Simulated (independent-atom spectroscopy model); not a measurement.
# X-ray reflectivity of WO₃ / GaN

Model calculation of the specular X-ray reflectivity by Parratt recursion with Névot-Croce roughness and Henke factors; no beam divergence or background; θ is the grazing angle of incidence, not 2θ. Photon energy 8047.8 eV; layers from the top.

```
layer  density (g/cm³)  thickness (nm)  roughness of its top (nm)
  WO₃             6.48            2.34                       0.78
  GaN             6.15       substrate                       0.46
```

(θ (°), log₁₀ R): (0.100, -0.01), (0.150, -0.02), (0.200, -0.03), (0.250, -0.04), (0.300, -0.07), (0.350, -0.55), (0.400, -1.15), (0.450, -1.53), (0.500, -1.82), (0.550, -2.08), (0.600, -2.30), (0.650, -2.50), (0.700, -2.69), (0.750, -2.87), (0.800, -3.04), (0.850, -3.19), (0.900, -3.34), (0.950, -3.49), (1.000, -3.62), (1.050, -3.76), (1.100, -3.89), (1.150, -4.02), (1.200, -4.14), (1.250, -4.27), (1.300, -4.39), (1.350, -4.51), (1.400, -4.63), (1.450, -4.76), (1.500, -4.88), (1.550, -5.01), (1.600, -5.14), (1.650, -5.27), (1.700, -5.41), (1.750, -5.55), (1.800, -5.69), (1.850, -5.84), (1.900, -5.99), (1.950, -6.15), (2.000, -6.32), (2.050, -6.49), (2.100, -6.67), (2.150, -6.87), (2.200, -7.07), (2.250, -7.29), (2.300, -7.53), (2.350, -7.79), (2.400, -8.07), (2.450, -8.41), (2.500, -8.80)

The reflectivity stays below one half from 0.35° on. Away from its ends the grid shows no minima deeper than 0.02 in log₁₀ R, and log₁₀ R is -8.8 at 2.5°.
